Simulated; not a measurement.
Data:

YP:
```cif
data_P4Y4
_chemical_formula_sum 'Y4 P4'
_space_group_name_H-M_alt 'Fm-3m'
_space_group_IT_number 225
_space_group_name_Hall '-F 4 2 3'
_cell_length_a 5.68305
_cell_length_b 5.68305
_cell_length_c 5.68305
_cell_angle_alpha 90.000
_cell_angle_beta 90.000
_cell_angle_gamma 90.000
loop_
_atom_site_label
_atom_site_type_symbol
_atom_site_symmetry_multiplicity
_atom_site_Wyckoff_symbol
_atom_site_fract_x
_atom_site_fract_y
_atom_site_fract_z
_atom_site_occupancy
Y1 Y 4 a 0.00000 0.00000 0.00000 1
P1 P 4 b 0.50000 0.50000 0.50000 1
```
(The calculation used a cell of 2 atoms; values per cell refer to that cell.)

This is the r²SCAN-relaxed structure.

### Question
All from r²SCAN in a plane-wave PAW code, unless another level is named. Predict the electronic character.

### Answer
metallic (no gap).

### Question
Next, the formation energy from the elements (no fitted shifts)?

### Answer
-1893 meV/atom.

### Question
Next, the density of states at the Fermi level?

### Answer
0.07 states/eV per atom (mean over ±0.08 eV).

The workflow started from a Materials Project entry (that database holds measured and hypothetical structures alike); the Crystallography Open Database files this formula in space group No. 225, but the cells were not matched. Whether it is the stable phase at ambient conditions was not checked. Symmetry was held in the r²SCAN relaxation; whether a distortion lowers the energy is not shown. The run is not spin-polarised. The references are the lowest solids computed at this level, not always the standard phases. Scalar-relativistic: spin–orbit coupling is off unless named, which matters more the heavier the elements.

Potentials: the later of the program's two PAW sets.
